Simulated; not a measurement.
Level of theory: DFT PBE, scalar-relativistic, plane waves, PAW. Cutoff 420 eV, Γ-centred meshes of about 0.25 Å⁻¹ or finer for metals and 0.3 Å⁻¹ for insulators (2π included), Gaussian smearing. No spin polarisation.

A search for Sc2GaN3 relaxed 30 candidates briefly (structure types from databases with the species swapped, cells proposed by chemical analogy and random cells on Wyckoff sites, of up to 12 atoms) and refined the best few, then tested the leader with random kicks and phonons.

Formation energies are uncorrected and refer to the elements' standard structures at the same level (N₂ as a molecule).

Question: What did the search find?

Answer: Space group Cmc2_1 (No. 36), orthorhombic, a = 10.802 Å, b = 6.229 Å, c = 4.587 Å. Sc has 5 N at 2.09–2.35 Å, 2 Ga at 2.98–3.14 Å and 4 Sc at 3.12–3.16 Å; Ga is surrounded by 4 N at 1.95–2.05 Å, 1 N at 2.54 Å, 4 Sc at 2.98–3.14 Å and 2 Ga at 3.08 Å; N on a site of symmetry 1 is surrounded by 1 Ga at 2.02 Å and 4 Sc at 2.14–2.35 Å; around N on a site of symmetry m lie 2 Ga at 1.95–2.05 Å and 2 Sc at 2.09 Å. It came from a cell proposed by chemical analogy (Cmc2_1). The next of the refined candidates, in P-3m1 (No. 164), is level with it within the noise. Its energy over the elements is −1.232 eV/atom, and it has a gap of 1.08 eV on the mesh. Its phonons show no imaginary mode on the q points computed. With its atoms moved at random it came back.

```yaml
crystal:
  lattice:
    - [5.40122, -3.11449, 0.00000]
    - [5.40122, 3.11449, 0.00000]
    - [0.00000, 0.00000, 4.58715]
  atoms:
    - { symbol: Sc, position: [0.16359, 0.51143, 0.94529] }
    - { symbol: Sc, position: [0.83642, 0.48857, 0.44529] }
    - { symbol: Sc, position: [0.51143, 0.16359, 0.44529] }
    - { symbol: Sc, position: [0.48857, 0.83642, 0.94529] }
    - { symbol: Ga, position: [0.16555, 0.83445, 0.46816] }
    - { symbol: Ga, position: [0.83445, 0.16555, 0.96816] }
    - { symbol: N, position: [0.49032, 0.83098, 0.43395] }
    - { symbol: N, position: [0.16902, 0.50968, 0.43395] }
    - { symbol: N, position: [0.85450, 0.14550, 0.41436] }
    - { symbol: N, position: [0.83098, 0.49032, 0.93395] }
    - { symbol: N, position: [0.50968, 0.16902, 0.93395] }
    - { symbol: N, position: [0.14550, 0.85450, 0.91436] }
```

It is the lowest that this search found, not a proven ground state; larger cells weren't tried, and a mixture of other phases may lie lower. Kohn–Sham gaps at this level usually fall short of measured ones. The runs of the search kept here took about 250 CPU minutes on Arm Neoverse V1, a shared host. Some candidate types were left out of the draw beforehand, so a known form may be missing.
